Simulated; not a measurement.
Mn₃SnN:
```yaml
crystal:
  lattice:
    - [4.10214, 0.00000, 0.00000]
    - [0.00000, 4.10214, 0.00000]
    - [0.00000, 0.00000, 4.10214]
  atoms:
    - { symbol: Sn, position: [0.00000, 0.00000, 0.00000] }
    - { symbol: Mn, position: [0.00000, 0.50000, 0.50000] }
    - { symbol: Mn, position: [0.50000, 0.00000, 0.50000] }
    - { symbol: Mn, position: [0.50000, 0.50000, 0.00000] }
    - { symbol: N, position: [0.50000, 0.50000, 0.50000] }
```
The run is spin-polarised; directions of the spins, atom by atom: ↓ ↑ ↑ ↑ 0.

Relaxed with r²SCAN. Special points in fractions of this cell's reciprocal vectors: Γ (0.000, 0.000, 0.000); X (0.000, 0.500, 0.000); M (0.500, 0.500, 0.000); R (0.500, 0.500, 0.500).

Task: List the band energies nearest the Fermi level at these points for the unnamed program at the r²SCAN level (PAW).

Result: In eV from the Fermi level; about four levels below and three above (degenerate sets whole), none deeper than 8.9 eV; points with the same levels are listed once.

| k | below | above |
|---|---|---|
| Γ ↑ | -2.18 -2.18 -2.18 -0.36 | 0.18 0.18 0.18 |
| X ↑ | -2.18 -1.85 -1.85 -0.13 | 0.03 1.76 1.76 |
| M ↑ | -2.59 -1.82 -1.82 -1.14 | 1.64 2.11 2.11 |
| R ↑ | -1.21 -0.35 -0.35 -0.35 | 6.07 6.07 6.07 |
| Γ ↓ | -1.12 -1.12 -1.12 -0.02 -0.02 -0.02 | 1.35 1.35 1.35 |
| X ↓ | -2.55 -2.55 -0.75 -0.68 | 0.51 0.82 1.27 1.27 |
| M ↓ | -5.55 -4.01 -4.01 -2.43 | 0.07 0.07 0.31 |
| R ↓ | -4.21 -4.21 -4.21 -0.31 -0.31 -0.31 | 0.61 0.61 0.61 |

Space group Pm-3m (anti-perovskite). The workflow started from an entry of the Crystallography Open Database (COD). Whether it is the stable phase at ambient conditions was not checked. Symmetry was held in the r²SCAN relaxation; its stability against distortions is not shown here. The final state is ferromagnetic, not a proven ground state. The program gave a warning on the electronic state, which may not be the lowest. No Hubbard U is applied. Scalar-relativistic: spin–orbit coupling is off unless named, which matters more the heavier the elements.

Potentials: the later of the program's two PAW sets.
